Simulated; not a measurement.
**Question.** ZrGeS in space group P4/nmm (No. 129; Zr on 2c, Ge on 2a, S on 2c) is relaxed with DFT-r²SCAN with PAW potentials. What lattice parameters of the conventional cell result?

**Answer.** a = 3.640 Å, c = 8.065 Å.

**Question.** Give the free coordinates with the occupied sites.

**Answer.** In one choice of origin and axes:

```tsv
atom	site	symmetry	x	y	z
Zr	2c	4mm	0.5000	0.0000	0.2747
Ge	2a	-4m2	0.0000	0.0000	0.0000
S	2c	4mm	0.0000	0.5000	0.3784
```

**Question.** Is it a metal or does it have a gap at this level?

**Answer.** No gap at this level.

The first step of the workflow began from a Materials Project structure, measured or hypothetical; the Crystallography Open Database files this formula in space group No. 129, but the cells were not matched. Its standing as an ambient phase is unchecked. The r²SCAN relaxation kept the symmetry of its start; whether a distortion lowers the energy is not shown. The run is not spin-polarised. Scalar-relativistic: spin–orbit coupling is off unless named, which matters more the heavier the elements.

Potentials: the earlier of the program's two PAW sets.
